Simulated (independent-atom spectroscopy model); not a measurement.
## X-ray reflectivity of LiNbO₃ / Au / W / Si₃N₄ / Si

Model calculation of the specular X-ray reflectivity by Parratt recursion with Névot-Croce roughness and Henke factors; no beam divergence or background; θ is the grazing angle of incidence, not 2θ. Photon energy 10000 eV; layers from the top.

```
 layer  density (g/cm³)  thickness (nm)  roughness of its top (nm)
LiNbO₃             4.23            5.43                        0.6
    Au            16.86            4.42                       0.33
     W            17.84            3.91                       0.42
 Si₃N₄             3.12            18.6                       0.25
    Si             2.33       substrate                       0.44
```

(θ (°), log₁₀ R): (0.070, -0.01), (0.090, -0.01), (0.110, -0.01), (0.130, -0.01), (0.150, -0.02), (0.170, -0.02), (0.190, -0.02), (0.210, -0.03), (0.230, -0.04), (0.250, -0.05), (0.270, -0.06), (0.290, -0.07), (0.310, -0.09), (0.330, -0.12), (0.350, -0.17), (0.370, -0.23), (0.390, -0.31), (0.410, -0.40), (0.430, -0.50), (0.450, -0.62), (0.470, -0.76), (0.490, -0.93), (0.510, -1.11), (0.530, -1.32), (0.550, -1.59), (0.570, -1.98), (0.590, -2.65), (0.610, -2.86), (0.630, -2.24), (0.650, -1.94), (0.670, -1.80), (0.690, -1.74), (0.710, -1.71), (0.730, -1.71), (0.750, -1.73), (0.770, -1.80), (0.790, -1.91), (0.810, -2.08), (0.830, -2.29), (0.850, -2.56), (0.870, -2.87), (0.890, -3.25), (0.910, -3.75), (0.930, -4.28), (0.950, -3.88), (0.970, -3.48), (0.990, -3.25), (1.010, -3.13), (1.030, -3.05), (1.050, -3.00)

The reflectivity stays below one half from 0.39° on. Away from its ends the grid shows 2 minima deeper than 0.02 in log₁₀ R, and log₁₀ R is -3.0 at 1.05°.
